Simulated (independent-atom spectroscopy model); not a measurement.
Simulated without chemical shifts from Dirac-Slater cross sections, dipole angular factors and TPP-2M paths; analyser transmission is flat. The TPP-2M gap parameter is set to 0, which shortens the paths if the solid is an insulator. Listed are full shells bound by more than 14 eV, with kinetic energy above 150 eV and area above 1 % of the strongest (a doublet is listed only if both partners pass the cuts on binding and kinetic energy, and then whole if its stronger partner passes 1 %); Auger lines and the 2s levels of N, O and F are left out, and shallow levels are bands in real solids. Conditions: photon energy 1486.7 eV, 90° between source and analyser; density 3.956 g/cm³.

Task: Every element of the compound shows at least one peak. Which elements are present, and in what ratio?

| binding energy (eV) | relative intensity |
| --- | --- |
| 14.8 | 3.1 |
| 17.0 | 1.6 |
| 18.0 | 1.5 |
| 27.0 | 1.5 |
| 30.3 | 1.7 |
| 69.0 | 11.2 |
| 70.0 | 7.7 |
| 89.9 | 23.9 |
| 92.6 | 16.6 |
| 178.6 | 19.1 |
| 182.0 | 22.9 |
| 189.0 | 11.8 |
| 192.0 | 9.3 |
| 200.0 | 9.5 |
| 202.0 | 4.9 |
| 253.5 | 8.0 |
| 257.0 | 10.9 |
| 270.0 | 11.9 |
| 780.5 | 100.0 |
| 795.7 | 67.8 |
| 1063.0 | 34.1 |
| 1137.0 | 13.6 |
| 1293.0 | 7.5 |

In this model the signal per atom, relative to the largest, is 1.00 for the peak at 780.5, 0.119 for the peak at 270.0, 0.229 for the peak at 182.0.

Result: BaBrCl. Assignments: 14.8 Ba 5p3/2, 17.0 Ba 5p1/2, 18.0 Cl 3s, 27.0 Br 4s, 30.3 Ba 5s, 69.0 Br 3d5/2, 70.0 Br 3d3/2, 89.9 Ba 4d5/2, 92.6 Ba 4d3/2, 178.6 Ba 4p3/2, 182.0 Br 3p3/2, 189.0 Br 3p1/2, 192.0 Ba 4p1/2, 200.0 Cl 2p3/2, 202.0 Cl 2p1/2, 253.5 Ba 4s, 257.0 Br 3s, 270.0 Cl 2s, 780.5 Ba 3d5/2, 795.7 Ba 3d3/2, 1063.0 Ba 3p3/2, 1137.0 Ba 3p1/2, 1293.0 Ba 3s. Intensity over signal per atom gives Ba 100.0/1.00 ≈ 100, Cl 11.9/0.119 ≈ 100, Br 22.9/0.229 ≈ 100, in the ratio 1 : 1 : 1.
